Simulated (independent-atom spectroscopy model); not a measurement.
Ba₂PdO₃: X-ray fluorescence

Material: Ba₂PdO₃, density 6.828 g/cm³ (from a cell in the Crystallography Open Database). Calculated with the Sherman equation for a thick sample under monochromatic light: primary fluorescence only, ideal detector. Only a fixed set of main lines is modelled (Kα, Kβ; from Sc Lℓ, Lη, Lα, Lβ1-4,6,15, Lγ1-3; from Gd Mα and Mβ, which are rough), and Siegbahn partners within 80 eV are merged at their weighted mean. Lines under 1 keV or 0.3 % are left out.

Conditions: 15 keV photons, incidence 90°, take-off 30° from the surface.

```
energy (keV)  assignment  relative intensity  depth (μm)
       2.838    Pd Lα1,2                 8.4        0.89
       2.990      Pd Lβ1                 3.6         1.0
       3.062    Pd Lβ3,4                 1.8         1.1
       3.172   Pd Lβ2,15                0.89         1.2
       3.954       Ba Lℓ                 2.9         1.2
       4.331       Ba Lη                 1.5         1.5
       4.465    Ba Lα1,2               100.0         1.6
       4.827      Ba Lβ1                69.9         1.9
       4.897    Ba Lβ3,4                38.0         2.0
       4.994      Ba Lβ6                 1.1         2.0
       5.157   Ba Lβ2,15                22.3         2.2
       5.531      Ba Lγ1                 8.7         1.4
       5.804    Ba Lγ2,3                 5.8         1.3
```

The depth is the 1/e sampling depth of each line in this geometry.

Question: How do the shares of the listed intensity compare with the atomic fractions?

Answer: Ba: 94.5 % of the intensity, 33.3 % of the atoms; Pd: 5.5 % of the intensity, 16.7 % of the atoms. Excitation, fluorescence yield and absorption in the matrix differ from line to line. No peak is listed for O (not excited, outside the range or under the cut).
